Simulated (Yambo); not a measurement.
Yambo run on Zn$_{2}$SeS (space group P-4m2, No. 115). The wavefunctions come from this Quantum ESPRESSO step (PBE, PseudoDojo stringent norm-conserving files, scalar-relativistic):

```
&CONTROL
  calculation = 'nscf'
  pseudo_dir = './pseudo'
  outdir = './out'
/
&SYSTEM
  ibrav = 0
  nat = 4
  ntyp = 3
  ecutwfc = 104.0
  ecutrho = 416.0
  occupations = 'fixed'
  force_symmorphic = .true.
  nbnd = 294
/
&ELECTRONS
  conv_thr = 4e-09
  diago_full_acc = .true.
  diago_thr_init = 1e-08
/
ATOMIC_SPECIES
S 32.0600 S.upf
Zn 65.3800 Zn.upf
Se 78.9710 Se.upf
CELL_PARAMETERS angstrom
  3.885678608000   0.000000000000   0.000000000000
  0.000000000000   3.885678608000   0.000000000000
  0.000000000000   0.000000000000   5.488998930000
ATOMIC_POSITIONS crystal
S   0.500000000000   0.500000000000   0.000000000000
Zn   0.500000000000   0.000000000000   0.763209164400
Zn   0.000000000000   0.500000000000   0.236790835600
Se   0.000000000000   0.000000000000   0.500000000000
K_POINTS automatic
4 4 2 0 0 0
```

Yambo input:

```
rim_cut
gw0
dyson
el_el_corr
HF_and_locXC
ppa
em1d
RandQpts= 1000000
RandGvec= 1 Ry
EXXRLvcs= 104 Ry
VXCRLvcs= 416 Ry
Chimod= "HARTREE"
% BndsRnXp
 18 | 293 |
%
NGsBlkXp= 12 Ry
% LongDrXp
 1.0 | 1.0 | 1.0 |
%
PPAPntXp= 27.2114 eV
% GbndRnge
 1 | 293 |
%
GTermKind= "BG"
DysSolver= "n"
ExtendOut
% QPkrange
 1 | 1 | 35 | 36 |
 6 | 6 | 35 | 36 |
 11 | 11 | 35 | 36 |
 12 | 12 | 35 | 36 |
%
```

k points by index: 1 = Γ, 6 = R, 11 = M, 12 = A.

The o-*.qp file then holds:

```
#    K-point    Band    Eo [eV]    E [eV]    E-Eo [eV]    Vxc [eV]    Vnlxc [eV]    Sc|Eo [eV]    Sc|E [eV]    dSc/dw|Eo [eV]    Re(Z)    Im(Z)
#
    1    35    0.000000    -0.776093    -0.776093    -17.06920    -19.92546    1.880067    2.080174    -7.015321    0.795032    -0.001289
    1    36    1.690007    1.852646    0.162639    -12.10774    -8.056143    -3.851461    -3.888959    -6.270082    0.812728    -0.001231
    6    35    -0.568731    -1.343060    -0.774329    -15.97692    -18.84977    1.903978    2.098525    -6.835897    0.799221    -0.001288
    6    36    2.780218    3.005999    0.225781    -11.83601    -7.583472    -3.974407    -4.026758    -6.306451    0.811846    -0.001251
    11    35    -2.110673    -3.024191    -0.913518    -14.44610    -17.72688    2.132405    2.367257    -6.995096    0.795503    -0.888151E-3
    11    36    2.850088    2.907481    0.057393    -10.45884    -6.760080    -3.628998    -3.641367    -5.853887    0.822958    -0.001212
    12    35    -2.766157    -3.713195    -0.947039    -12.74162    -15.95671    2.024397    2.268047    -7.000119    0.795385    -0.001200
    12    36    5.489783    5.569348    0.079565    -10.69953    -6.533432    -4.068170    -4.086536    -6.270736    0.812711    -0.001486
```
(The two width columns are left out.) Convergence of these settings isn't established.

Spin-orbit coupling is not included.

Geometry relaxed with PBEsol.

The structure is a Materials Project entry; no match was found in the copy of COD used, and its stability was not checked.
